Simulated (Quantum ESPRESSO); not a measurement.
# Strain and stress in BSi4Ge2N

The results below are calculated, not measured. They come from pw.x of Quantum ESPRESSO 7.5, a plane-wave density functional program, with PseudoDojo standard norm-conserving files (v0.5 for PBE, v0.4.1 for LDA and PBEsol). The cells are made up: elements, strain and atom displacements were drawn at random, and nothing was relaxed. There is no spin polarisation, spin-orbit coupling or dispersion term.

The cell has 8 sites of a zincblende or diamond lattice. Sites 1 to 4 hold B Si Si Ge; sites 5 to 8 hold N Si Ge Si. Cell vectors in Å: (5.698, -0.013, 0.000); (-0.013, 5.698, 0.000); (0.000, 0.000, 5.698). Settings: PBE, cutoff 1143 eV, 6 x 6 x 6 k mesh shifted by half a step, Fermi-Dirac smearing of 0.1 eV.

Each run adds a shear xy (given as the tensor component) to one cell, with the atoms carried along; the vectors above are those of run 4. Stress is positive in tension and P is minus a third of its trace. E is the free energy for each atom above the lowest run shown.

| run | strain (%) | s_xx (GPa) | s_yy (GPa) | s_zz (GPa) | s_xy (GPa) | P (GPa) | E (meV/atom) |
| --- | --- | --- | --- | --- | --- | --- | --- |
| 1 | -1.74 | 11.78 | 11.97 | 12.32 | -2.53 | -12.02 | 10.47 |
| 2 | -0.94 | 11.90 | 12.00 | 12.37 | -1.84 | -12.09 | 5.80 |
| 3 | -0.54 | 11.94 | 12.01 | 12.39 | -1.50 | -12.12 | 3.98 |
| 5 | 0.40 | 12.01 | 11.98 | 12.41 | -0.69 | -12.14 | 1.00 |
| 6 | 1.14 | 12.03 | 11.92 | 12.40 | -0.06 | -12.12 | 0.00 |
| 7 | 2.05 | 12.00 | 11.81 | 12.37 | 0.72 | -12.06 | 0.37 |
| 4 | -0.22 | ? | ? | ? | ? | ? | ? |

A rerun of one of these cells at 1437 eV and k mesh 8 x 8 x 8 moved values by no more than 0.002 eV in the cell's energy, 0.02 GPa in stress and 0.011 eV/Å in force.

## Worked fit

A parabola through the six runs shown gives s_xy = -1.03 + 0.86 e - 0.001 e² GPa, with e in per cent and a scatter of 0.01 GPa. The slope is a stiffness of 86 ± 1 GPa for each unit of this strain at e = 0, twice a shear constant under the stress shown, since the tensor component is half the shear angle. The atoms are clamped, and relaxing them would in general lower it. The error is the larger of the fit's own and the change that a cubic makes, rounded up.

## Withheld run

Question: what s_xy should run 4 give?

The fit gives -1.22 GPa. The calculation gave -1.22 GPa.

| run | strain (%) | s_xx (GPa) | s_yy (GPa) | s_zz (GPa) | s_xy (GPa) | P (GPa) | E (meV/atom) |
| --- | --- | --- | --- | --- | --- | --- | --- |
| 4 | -0.22 | 11.97 | 12.01 | 12.40 | -1.22 | -12.13 | 2.73 |